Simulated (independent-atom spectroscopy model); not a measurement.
X-ray reflectivity of Au / Cr / Si

Calculated: specular X-ray reflectivity by Parratt recursion with Névot-Croce roughness and Henke factors; no beam divergence or background; θ is the grazing angle of incidence, not 2θ. Photon energy 6930.3 eV; layers from the top.

```tsv
layer	density (g/cm³)	thickness (nm)	roughness of its top (nm)
Au	17.44	5.28	0.81
Cr	6.9	1.9	0.29
Si	2.33	substrate	0.59
```

```csv
θ (°),log₁₀ R
0.1,-0.02
0.15,-0.03
0.2,-0.05
0.25,-0.06
0.3,-0.09
0.35,-0.12
0.4,-0.15
0.45,-0.20
0.5,-0.26
0.55,-0.34
0.6,-0.43
0.65,-0.56
0.7,-0.71
0.75,-0.90
0.8,-1.12
0.85,-1.38
0.9,-1.68
0.95,-2.03
1,-2.44
1.05,-2.91
1.1,-3.30
1.15,-3.31
1.2,-3.16
1.25,-3.06
1.3,-3.00
1.35,-2.98
1.4,-2.99
1.45,-3.01
1.5,-3.06
1.55,-3.11
1.6,-3.19
1.65,-3.27
1.7,-3.38
1.75,-3.51
1.8,-3.66
1.85,-3.83
1.9,-4.02
1.95,-4.21
2,-4.35
2.05,-4.41
2.1,-4.39
2.15,-4.33
2.2,-4.27
2.25,-4.23
2.3,-4.20
2.35,-4.20
2.4,-4.22
2.45,-4.26
2.5,-4.30
2.55,-4.36
2.6,-4.43
2.65,-4.51
2.7,-4.58
2.75,-4.66
2.8,-4.73
2.85,-4.79
2.9,-4.85
2.95,-4.90
3,-4.95
3.05,-5.00
```

The reflectivity stays below one half from 0.55° on. Away from its ends the grid shows 2 minima deeper than 0.02 in log₁₀ R, and log₁₀ R is -5.0 at 3.05°.
